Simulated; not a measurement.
Bi₂Te₂S:
```
CELL_PARAMETERS angstrom
      9.29389     2.18469     0.00000
     -9.29389     2.18469     0.00000
     -1.02604     0.00000     4.24719
ATOMIC_POSITIONS crystal
  Bi 0.86098 0.13902 0.86080
  Bi 0.13902 0.86098 0.13920
  Te 0.67542 0.32458 0.67562
  Te 0.32458 0.67542 0.32438
  S  0.00000 0.00000 0.00000
```

Relaxed with PBEsol. Special points in fractions of this cell's reciprocal vectors: Γ (0.000, 0.000, 0.000); C (0.265, 0.265, 0.000); C2 (-0.265, 0.735, 0.000); Y2 (-0.500, 0.500, 0.000); M2 (-0.500, 0.500, 0.500); D (-0.250, 0.750, 0.500); D2 (0.250, 0.250, 0.500); A (0.000, 0.000, 0.500); L2 (0.000, 0.500, 0.500); V2 (0.000, 0.500, 0.000).

Question: List the band energies nearest the valence-band maximum at these points for PBEsol (plane waves, PAW).

Answer: In eV from the valence-band maximum; about four levels below and three above (degenerate sets whole), none deeper than 8.9 eV; points with the same levels are listed once.

```json
[
 {"k": "Γ", "below": "-2.44 -2.44 -0.38 -0.38 0.00", "above": "3.26 3.45 3.45"},
 {"k": "C", "below": "-0.89 -0.80 -0.55 -0.27", "above": "0.09 0.61 1.25"},
 {"k": "Y2", "below": "-1.35 -0.56 -0.56 -0.14", "above": "0.73 3.21 3.27 3.27"},
 {"k": "M2", "below": "-1.02 -0.86 -0.56 -0.36", "above": "0.20 0.73 1.13"},
 {"k": "D", "below": "-1.50 -1.20 -1.20 -0.69", "above": "2.24 2.79 2.79"},
 {"k": "L2", "below": "-1.54 -1.31 -1.08 -0.64", "above": "2.16 2.45 3.41"}
]
```

Space group I4/mmm. The first step of the workflow began from a Materials Project structure, measured or hypothetical; the Crystallography Open Database copy checked does not list it. COD files the formula under space group No. 166. Its standing as an ambient phase is unchecked. The cell was relaxed with PBEsol under the symmetry of its start. At this level the phase is dynamically unstable (imaginary phonons). Point labels and valley counts follow the cell and symmetry of the run, lower than the named group. Spin–orbit coupling is left out wherever it is not named.

Potentials: the later of the program's two PAW sets.
